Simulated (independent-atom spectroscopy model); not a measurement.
Calculated thin-foil intensities (RBEB ionisation, xraylib yields and rates) for an ideal detector. Only a fixed set of main lines is modelled (Kα, Kβ; from Sc Lℓ, Lη, Lα, Lβ1-4,6,15, Lγ1-3; from Gd Mα and Mβ, which are rough), and Siegbahn partners within 80 eV are merged at their weighted mean. Lines under 0.5 % are left out. Conditions: 200 keV beam, spectrum up to 20 keV.

Question: Every element of the compound shows at least one peak. Which elements are present, and in what ratio?

```
energy (keV)  relative intensity
       0.525               100.0
       0.811                 4.5
       0.831                 1.1
       0.929                72.8
       0.949                18.7
       1.022                 3.7
       1.291                16.2
       1.328                 6.1
       1.582                 2.0
       1.649                0.76
       1.806                51.0
       1.872                21.9
       1.943                 3.0
       2.347                79.4
       2.444                41.1
       5.743                 1.0
       6.491                23.5
       7.204                 2.0
       7.248                10.4
       7.370                 2.8
       7.636                 4.0
       8.041                69.5
       8.426                 1.8
       8.737                 1.2
       8.905                 9.3
       9.184                 2.6
      10.450                 5.0
      10.551                43.7
      12.142                0.63
      12.307                 2.2
      12.614                16.8
      12.620                 9.3
      12.794                 2.4
      14.142                29.8
      14.765                 3.4
      15.097                0.56
      15.216                0.67
      15.832                 4.7
      16.085                0.61
```

In this model the signal per atom, relative to the largest, is 0.315 for the peak at 0.525, 0.611 for the peak at 0.929, 0.593 for the peak at 6.491, 0.642 for the peak at 1.806, 1.00 for the peak at 2.347.

Answer: Sr₂DyCu₃Pb₂O₈. Assignments: 0.525 O Kα1,2, 0.811 Cu Lℓ, 0.831 Cu Lη, 0.929 Cu Lα1,2, 0.949 Cu Lβ1, 1.022 Cu Lβ3,4, 1.291 Dy Mα1,2, 1.328 Dy Mβ, 1.582 Sr Lℓ, 1.649 Sr Lη, 1.806 Sr Lα1,2, 1.872 Sr Lβ1, 1.943 Sr Lβ3,4, 2.347 Pb Mα1,2, 2.444 Pb Mβ, 5.743 Dy Lℓ, 6.491 Dy Lα1,2, 7.204 Dy Lβ4, 7.248 Dy Lβ1, 7.370 Dy Lβ3, 7.636 Dy Lβ2,15, 8.041 Cu Kα1,2, 8.426 Dy Lγ1, 8.737 Dy Lγ2,3, 8.905 Cu Kβ1,3, 9.184 Pb Lℓ, 10.450 Pb Lα2, 10.551 Pb Lα1, 12.142 Pb Lβ6, 12.307 Pb Lβ4, 12.614 Pb Lβ1, 12.620 Pb Lβ2,15, 12.794 Pb Lβ3, 14.142 Sr Kα1,2, 14.765 Pb Lγ1, 15.097 Pb Lγ2, 15.216 Pb Lγ3, 15.832 Sr Kβ1,3, 16.085 Sr Kβ2. Intensity over signal per atom gives O 100.0/0.315 ≈ 320, Cu 72.8/0.611 ≈ 120, Dy 23.5/0.593 ≈ 40, Sr 51.0/0.642 ≈ 79, Pb 79.4/1.00 ≈ 79, in the ratio 8 : 3 : 1 : 2 : 2.
